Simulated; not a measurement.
## How far is this LiC3 from the hull?

The calculation used an electronic-structure code, DFT PBE, scalar-relativistic, plane waves, PAW. All cells share a 420 eV cutoff and Γ-centred k meshes spaced at most about 0.3 Å⁻¹ (about 0.25 or finer for metals, 2π included). No spin polarisation.

The zero of energy is the elements' standard structures at the same level; no fitted shifts are applied.

Temperature and zero-point effects are left out. In LiC6 P6/mmm an odd number of electrons in the primitive cell allows no gap without spin; a larger cell or a magnetic state could open one. The reference form of C is held partly by dispersion forces, which this level lacks.

The competitors are the elements and 3 reference phases of this chemical system (from databases or known types: LiC, LiC12, LiC6), relaxed at the same level; other known phases may be missing.

The candidate was reached from: Li between graphite sheets, stage 1.

```
CELL_PARAMETERS angstrom
4.39430 0.00000 0.00000
-2.19715 3.80557 0.00000
0.00000 0.00000 3.60279
ATOMIC_POSITIONS crystal
Li 0.33333 0.66667 0.50000
Li 0.66667 0.33333 0.50000
C 0.33241 0.33241 0.00000
C 0.00000 0.66759 0.00000
C 0.66759 0.00000 0.00000
C 0.00000 0.33241 0.00000
C 0.66759 0.66759 0.00000
C 0.33241 0.00000 0.00000
```

Problem. Where does it stand against these competitors?

Solution. Not stable. Its formation energy is 0.068 eV/atom. The lowest competing mixture at this composition is this:

```json
{"phase": "Li", "space group": "-", "source": "element", "share of atoms": "0.1250", "ΔE_f (eV/atom)": "-0.0036"}
{"phase": "LiC6", "space group": "P6/mmm (No. 191)", "source": "Materials Project", "share of atoms": "0.8750", "ΔE_f (eV/atom)": "-0.009"}
```

The lowest database cell of Li (-0.0036) lies slightly below the reference, hence the non-zero entry.

The mixture lies at -0.008 eV/atom, and the candidate lies 76 meV/atom above it. The candidate matches no cell in the subsets of the Crystallography Open Database and the Materials Project at hand. It is metastable at best. Checks: no imaginary mode at Γ (other wave vectors untested). It holds C–C nets (shortest 1.46 Å).
